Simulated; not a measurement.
Ga₂AsP in space group R3m (No. 160; Ga on 3a, Ga on 3a, P on 3a, As on 3a) at seven volumes, PBEsol in a plane-wave PAW code, shape and atoms relaxed at each. One row is withheld.

```json
[
 {"V (Å³/atom)": "19.422", "P (GPa)": "8.95", "gap on the k-mesh (eV)": "1.10"},
 {"V (Å³/atom)": "20.063", "P (GPa)": "?", "gap on the k-mesh (eV)": "?"},
 {"V (Å³/atom)": "20.703", "P (GPa)": "2.50", "gap on the k-mesh (eV)": "1.13"},
 {"V (Å³/atom)": "21.343", "P (GPa)": "0.00", "gap on the k-mesh (eV)": "0.96"},
 {"V (Å³/atom)": "21.984", "P (GPa)": "-2.12", "gap on the k-mesh (eV)": "0.75"},
 {"V (Å³/atom)": "22.624", "P (GPa)": "-3.90", "gap on the k-mesh (eV)": "0.55"},
 {"V (Å³/atom)": "23.264", "P (GPa)": "-5.41", "gap on the k-mesh (eV)": "0.35"}
]
```

Problem. Fit the shown pressures and predict the withheld one.

Solution. P = (3/2)B₀(x^(7/2) − x^(5/2))[1 + (3/4)(B′ − 4)(x − 1)] with x = (V₀/V)^(2/3). Least squares on the six rows gives V₀ = 21.343 Å³/atom, B₀ = 76.4 GPa, B′ = 4.57. At V = 20.063, x = 1.0421 and P = 5.44 GPa. The run itself gave 5.46 GPa.

Problem. Do the same for the gap.

Solution. A parabola in y = ln(V/V₀) gives E_g = 0.96 + (-4.7)y + (-32)y² eV; at y = -0.0618 that is 1.13 eV. The run gave 1.18 eV, so one smooth curve does not hold; the edges may move to other bands or points.

The first step of the workflow began from a Materials Project structure, measured or hypothetical; the Crystallography Open Database copy checked does not list it. With P and As taken as one species the cell has the higher symmetry F-43m, so it may be an ordered model of a mixed-site phase. Its standing as an ambient phase is unchecked. The PBEsol relaxation kept the symmetry of its start; whether a distortion lowers the energy is not shown. Scalar-relativistic: spin–orbit coupling is off unless named, which matters more the heavier the elements.

Potentials: the later of the program's two PAW sets.
